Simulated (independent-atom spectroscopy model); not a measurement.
Simulated survey. Each area is atoms × Dirac-Hartree-Slater cross section × dipole angular factor (unpolarised light) × TPP-2M mean free path, with flat transmission and tabulated elemental binding energies, so there are no chemical shifts. The TPP-2M gap parameter is set to 0, which shortens the paths if the solid is an insulator. At this photon energy non-dipole terms are ignored and TPP-2M is extrapolated. Listed are full shells bound by more than 14 eV, with kinetic energy above 150 eV and area above 1 % of the strongest (a doublet is listed only if both partners pass the cuts on binding and kinetic energy, and then whole if its stronger partner passes 1 %); Auger lines and the 2s levels of N, O and F are left out, and shallow levels are bands in real solids. Conditions: photon energy 2984.3 eV, 54.7° between source and analyser; density 3.42 g/cm³.

Question: Every element of the compound shows at least one peak. Which elements are present, and in what ratio?

```csv
binding energy (eV),relative intensity
32.6,2.6
58.7,2.6
72.6,3.6
117.8,9.8
453.8,13.3
460.2,6.9
560.9,16.2
1559.0,100.0
```

In this model the signal per atom, relative to the largest, is 0.485 for the peak at 560.9, 1.00 for the peak at 1559.0.

Answer: TiAl₃. Assignments: 32.6 Ti 3p, 58.7 Ti 3s, 72.6 Al 2p, 117.8 Al 2s, 453.8 Ti 2p3/2, 460.2 Ti 2p1/2, 560.9 Ti 2s, 1559.0 Al 1s. Intensity over signal per atom gives Ti 16.2/0.485 ≈ 33, Al 100.0/1.00 ≈ 100, in the ratio 1 : 3.
